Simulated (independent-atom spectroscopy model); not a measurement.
## YbPH₅CO₇: electron backscattering and penetration

Material: YbPH₅CO₇, density 3.28 g/cm³ (from a DFT-relaxed cell). Monte Carlo simulation with 6000 electron tracks, free-atom Dirac elastic cross sections and the Joy-Luo stopping power; no straggling, secondaries or channelling.

Input settings:

```yaml
task: "sem"
elements: ["Yb", "P", "H", "C", "O"]
counts: [1, 1, 5, 1, 7]
density: 3.28   # g/cm^3
beam_energy: [3, 7, 25]   # keV
tilt: 30   # deg
```

Beam tilt 30° from the normal.

| beam (keV) | backscatter coefficient | mean exit energy / beam energy | depth holding 99 % of tracks (nm) | median deposition depth (nm) | radius holding 90 % of exits (nm) |
| --- | --- | --- | --- | --- | --- |
| 3 | 0.29 | 0.69 | 130 | 40 | 72 |
| 7 | 0.32 | 0.70 | 480 | 150 | 280 |
| 25 | 0.34 | 0.71 | 3800 | 1200 | 2300 |

Run: 0.86 s of CPU time on 1 thread of Intel(R) Xeon(R) Processor @ 2.60GHz (shared host), peak memory 0.87 GiB.
